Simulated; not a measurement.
Input:

Input:
```yaml
crystal:
  lattice:
    - [3.1097206887, 0.0, 0.0]
    - [-1.5548603444, 2.6930971151, 0.0]
    - [0.0, 0.0, 35.0]
  periodic: [true, true, false]
  atoms:
    - { symbol: O, position: [0.3333333333, 0.6666666667, 0.4359194272] }
    - { symbol: W, position: [0.6666666667, 0.3333333333, 0.468391529] }
    - { symbol: C, position: [0.0, 0.0, 0.5] }
    - { symbol: W, position: [0.3333333333, 0.6666666667, 0.531608471] }
    - { symbol: O, position: [0.6666666667, 0.3333333333, 0.5640805728] }
kpoints:
  mp_grid: { grid: [24, 24, 1] }
hamiltonian:
  xc: pbe
  pseudopotentials: { kind: paw }
scf:
  occupations: { method: fermi_dirac, width: 0.1 }
phonons:
  method: dfpt
  response_accuracy: low
  eigenvectors: true
  rigid_motions: translations
```

Output (shortened):

```
Pseudopotential: O, paw, valence charge 6
Pseudopotential: W, paw, valence charge 14
Pseudopotential: C, paw, valence charge 4
Functional definition: PBE
Crystal: 5 atoms, lattice volume = 293.117 Å³
Basis set: ecut = 420 eV, 5685 PW (Γ), exchange–correlation on 48×48×480 points (8 copies of the dense FFT grid, shifted against one another)
Bands: 27, of which v1, the nominal top of the filled ones, is band 22 counted from 1 (21 counted from 0)
Symmetry: 12 space group operations
k-points: 157 of 576 (irreducible under 2 space group operations, time reversal used)
SCF iter   1: F=—  HF=-22154.819341 eV  |F-HF|=—  |Δ(HF+E_count)|=         —  Δρ=4.93e-3  dr2=7.10e-2  ethr=1.77e-3  ⟨swp⟩=14.0  Hψ=35028  notcnv=0
preconditioner: auto → LDOS
SCF iter   2: F=—  HF=-22154.824609 eV  |F-HF|=—  |Δ(HF+E_count)|=   5.27e-3  Δρ=4.12e-3  dr2=4.75e-2  ethr=1.61e-4  ⟨swp⟩=3.9  Hψ=14125  notcnv=0
SCF iter   3: F=—  HF=-22154.813270 eV  |F-HF|=—  |Δ(HF+E_count)|=   1.13e-2  Δρ=6.03e-4  dr2=8.31e-4  ethr=1.08e-4  ⟨swp⟩=3.2  Hψ=9276  notcnv=0
SCF iter   4: F=—  HF=-22154.813633 eV  |F-HF|=—  |Δ(HF+E_count)|=   3.63e-4  Δρ=1.97e-4  dr2=1.25e-4  ethr=1.89e-6  ⟨swp⟩=3.2  Hψ=10086  notcnv=0
SCF iter   5: F=—  HF=-22154.813596 eV  |F-HF|=—  |Δ(HF+E_count)|=   3.68e-5  Δρ=6.11e-5  dr2=6.42e-6  ethr=2.84e-7  ⟨swp⟩=3.4  Hψ=9893  notcnv=0
SCF iter   6: F=—  HF=-22154.813607 eV  |F-HF|=—  |Δ(HF+E_count)|=   1.12e-5  Δρ=1.86e-5  dr2=9.62e-7  ethr=1.46e-8  ⟨swp⟩=3.6  Hψ=10707  notcnv=0
SCF iter   7: F=—  HF=-22154.813513 eV  |F-HF|=—  |Δ(HF+E_count)|=   9.47e-5  Δρ=4.20e-6  dr2=4.67e-8  ethr=2.19e-9  ⟨swp⟩=4.0  Hψ=10980  notcnv=0
SCF iter   8: F=—  HF=-22154.813513 eV  |F-HF|=—  |Δ(HF+E_count)|=   1.03e-7  Δρ=6.62e-7  dr2=2.68e-9  ethr=1.06e-10  ⟨swp⟩=3.6  Hψ=11093  notcnv=0
SCF iter  10: F=-22154.813513 eV  HF=-22154.813513 eV  |F-HF|=2.18e-11  |Δ(HF+E_count)|=  3.57e-10  Δρ=3.70e-8  dr2=1.70e-12  ethr=1.00e-12  ⟨swp⟩=17.6  Hψ=41791  notcnv=0
SCF 1 converged in 10 iterations: F = -22154.813513 eV  dr2 = 1.70e-12
DFPT response loops at Γ: preconditioner auto → none (partly filled bands, converged f_vac=0.791); β = 0.50; Broyden in place of MSR1
SCF converged after 10 iterations
Free energy (F): -22154.813513 eV
Harris-Foulkes:  -22154.813513 eV  (|F-HF|=2.18e-11)
Internal energy: -22154.763130 eV  (E = F + TS)
E sigma→0 (E₀):  -22154.788321 eV
Entropy (-TS):   -0.050383 eV (-10.077 meV/atom)
Fermi energy:    -5.869385 eV
--- Per-component energies (eV) ---
  E_band       = -1253.993591
  E_kinetic    = 1341.916319
  E_local      = -148005.665219  (includes V_loc(G=0)·N_el)
  E_nonlocal   = 121.815975
  E_hartree    = 73170.220024
  E_xc         = -730.005225
  E_vxc        = -726.048742  (∫ρ·V_xc dr)
  E_paw        = -17538.923838  (= ΣΔE_a)
  E_vpaw       = -326.456752  (= ΣTr[D̂ρ^β])
  E_aug_tail   = 0.004694  (compensation charges beyond the density's cutoff)
  E_ewald      = 69485.874141
  E_smearing   = -0.050383  (= −TS)
  E_closure    =  0.000000  (closes the sum)
  Σ components = -22154.813513   (vs F -22154.813513, Δ=0.00e0)
  [band-id]    e_kinetic+e_local+e_nonlocal+2·e_hartree+e_vxc+e_vpaw+e_augmentation_tail = -1253.993677   (vs E_band -1253.993591, Δ=-8.61e-5)
--- Band table (eV; the first three rows and the last of 157) ---
  k-point 0: bands = ["-81.5610", "-81.5035", "-46.1408", "-45.6579", "-45.6579", "-45.5619", "-45.5578", "-45.5578", "-25.6472", "-25.3930", "-19.7222", "-14.6559", "-13.3585", "-13.3585", "-11.4065", "-11.4065", "-10.9539", "-8.7873", "-8.6921", "-8.6921", …
  k-point 1: bands = ["-81.5604", "-81.5033", "-46.1383", "-45.6722", "-45.6610", "-45.5650", "-45.5584", "-45.5565", "-25.6313", "-25.3846", "-19.7251", "-14.6243", "-13.3605", "-13.3340", "-11.4700", "-11.3936", "-10.9154", "-9.0593", "-8.9790", "-8.7433", …
  k-point 2: bands = ["-81.5585", "-81.5027", "-46.1313", "-45.7081", "-45.6697", "-45.5854", "-45.5602", "-45.5467", "-25.5855", "-25.3605", "-19.7311", "-14.5314", "-13.3630", "-13.2630", "-11.6338", "-11.3583", "-10.8078", "-9.5969", "-9.3390", "-8.6674", …
  k-point 156: bands = ["-81.5174", "-81.4982", "-46.1144", "-46.0651", "-45.9324", "-45.7304", "-45.6932", "-45.5760", "-24.9941", "-24.9882", "-19.0942", "-14.0699", "-13.1821", "-12.3880", "-12.3853", "-11.8694", "-11.0103", "-10.7655", "-10.3756", …
--- Phonons (Γ-DFPT): 6 representative perturbations + reference, on 157 of 576 k-points (Σ response iterations 27) ---
  ASR residual: 1.482e-3 → 0.000e0 eV/Å²; symmetrization residual: 8.219e-4 eV/Å²
  ASR residual per site (eV/Å²): 1.09e-4 1.48e-3 1.75e-4 1.48e-3 1.09e-4
  Γ frequencies (cm⁻¹): 0.00 0.00 0.00 126.91 126.91 216.88 314.69 314.69 346.04 346.04 515.76 532.75 635.88 777.81 777.81
  non-analytic LO–TO correction: not included (Born effective charges unavailable; polar crystals: no LO–TO splitting at Γ)
```

Cost: around 14 core-minutes (rough) on shared cores.

Space group P-3m1 (M2XT2 MXene (fcc sites)-type). The layer was typed in or built on a layer type; whether it exists free-standing was not checked. Symmetry was held in the PBE relaxation; whether a distortion lowers the energy is not shown. No spin polarisation was allowed. No Hubbard U is applied. As this level gives no gap, phonon frequencies hold no LO–TO term and depend on the k-mesh and smearing (Fermi–Dirac, 0.1 eV here). Scalar-relativistic: spin–orbit coupling is off unless named, which matters more the heavier the elements.

Potentials: the later of the program's two PAW sets.

The program is a plane-wave DFT code.
